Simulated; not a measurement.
Data:

LiCrS$_{2}$:
```
CELL_PARAMETERS angstrom
      3.49639     0.00000     0.00000
     -1.74820     3.02796     0.00000
      0.00000     0.00000     5.99185
ATOMIC_POSITIONS crystal
  Li 0.00000 0.00000 0.50000
  Cr 0.00000 0.00000 0.00000
  S  0.66667 0.33333 0.77713
  S  0.33333 0.66667 0.22287
```
The run is spin-polarised.

This is the r²SCAN-relaxed structure.

All from DFT-r²SCAN with PAW potentials, unless another level is named. Predict the Bader charges.

Li +0.90, Cr +1.41, S -1.15 e.

Space group P-3m1. The workflow started from a Materials Project entry (that database holds measured and hypothetical structures alike); the Crystallography Open Database files this formula in space group No. 164, but the cells were not matched. Whether it is the stable phase at ambient conditions was not checked. The r²SCAN relaxation kept the symmetry of its start; its stability against distortions is not shown here. The final state is ferromagnetic, chosen from 5 collinear starts compared on coarse meshes (ties went to the first, and starts can fall back to one state), not a proven ground state. Other orbital occupations within this spin state were not tried. No Hubbard U is applied.

Potentials: the later of the program's two PAW sets.
